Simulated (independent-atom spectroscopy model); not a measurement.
Computed as the mass-weighted sum of elemental attenuation coefficients from the Elam tables.

Question: What fraction of a narrow beam of 8.048 keV photons passes 0.028 mm of NaNiIO₆ (density 4.406 g/cm³)?

Answer: The formula mass is 304.6 g/mol (xraylib weights).

```tsv
element	atoms	mass fraction	μ/ρ (cm²/g)	product
Na	1	0.0755	29.66	2.239
Ni	1	0.1927	48.72	9.387
I	1	0.4166	287.6	119.8
O	6	0.3152	11.42	3.600
```

The sum is μ/ρ = 135.0 cm²/g, so μ = 595.0 cm⁻¹ and the transmission is exp(−μt) = 0.189.
